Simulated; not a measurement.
Input:

BN:
```cif
data_BN
_chemical_formula_sum 'B1 N1'
_space_group_name_H-M_alt 'P 1'
_space_group_IT_number 1
_cell_length_a 3.53137
_cell_length_b 3.53137
_cell_length_c 3.53137
_cell_angle_alpha 41.252
_cell_angle_beta 41.252
_cell_angle_gamma 41.252
loop_
_space_group_symop_operation_xyz
  'x, y, z'
loop_
_atom_site_label
_atom_site_type_symbol
_atom_site_fract_x
_atom_site_fract_y
_atom_site_fract_z
_atom_site_occupancy
B1 B 0.99974 0.99974 0.99974 1
N1 N 0.33269 0.33269 0.33269 1
```

This is the LDA-relaxed structure.

Problem. All from LDA (plane waves, PAW), unless another level is named. Predict the Born charges (a third of the trace).

Solution. B +2.05, N -2.05 e.

Problem. Predict the largest static χ(2) component.

Solution. 39 pm/V.

Problem. Give the static dielectric constant ε0 (ions relaxed, cell fixed).

Solution. 6.70 (xx = yy), 3.29 (zz).

Problem. Predict the electronic dielectric constant ε∞ (DFPT).

Solution. 4.95 (xx = yy), 2.82 (zz).

Space group R3m. The workflow started from a Materials Project entry (that database holds measured and hypothetical structures alike); the Crystallography Open Database copy checked does not list it. It is not the phase usual at ambient conditions (space group No. 186, 194, 216). The cell was relaxed with LDA under the symmetry of its start; phonons on a q-mesh show no instability. A crystal of weakly bound layers computed without a dispersion correction: the cell and the soft elastic constants depend strongly on that.

Potentials: the earlier of the program's two PAW sets. The files were generated under PBE; for other functionals the program regenerates the frozen cores, and for LDA and PBEsol the local potential too.
